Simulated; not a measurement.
Ba₂NCl: Ba jump into a vacancy

The calculation used DFT PBEsol, scalar-relativistic, plane waves, PAW. The runs took a 420 eV cutoff, a Γ-centred 3×3×4 mesh and Gaussian smearing (0.05 eV). No spin polarisation.

The perfect supercell:

```xyz
16
Lattice="4.0484 7.0120 0.0000 -4.0484 7.0120 0.0000 0.0000 4.6746 7.5423" Properties=species:S:1:pos:R:3 pbc="T T T"
Ba    0.0000   14.0239    5.2357
Ba    2.0242   10.5179    5.2357
Ba   -2.0242   10.5179    5.2357
Ba    0.0000    7.0120    5.2357
Ba    0.0000    4.6746    2.3066
Ba   -2.0242    8.1806    2.3066
Ba    2.0242    8.1806    2.3066
Ba    0.0000   11.6866    2.3066
N     0.0000    9.3493    3.7711
N     2.0242    5.8433    3.7711
N    -2.0242    5.8433    3.7711
N     0.0000    2.3373    3.7711
Cl    0.0000    0.0000    0.0000
Cl   -2.0242    3.5060    0.0000
Cl    2.0242    3.5060    0.0000
Cl    0.0000    7.0120    0.0000
```

Atom 1 (Ba) is removed, leaving a vacancy of charge -2 (uniform background), and atom 6 jumps 3.75 Å into it. The supercell is small, and one in 8 of its Ba atoms is missing.

Problem. How high does the half-way point lie?

Solution. 0.61 eV above the relaxed vacancy, with the jumping atom 0.00 Å off the straight line, where the cell's symmetry pins it, so a bent path, which could be lower, wasn't tried. This is the barrier if that point is a first-order saddle, which wasn't checked.

Cost: 2 runs of about 23 core-minutes in all, on Arm Neoverse V1 (shared hosts).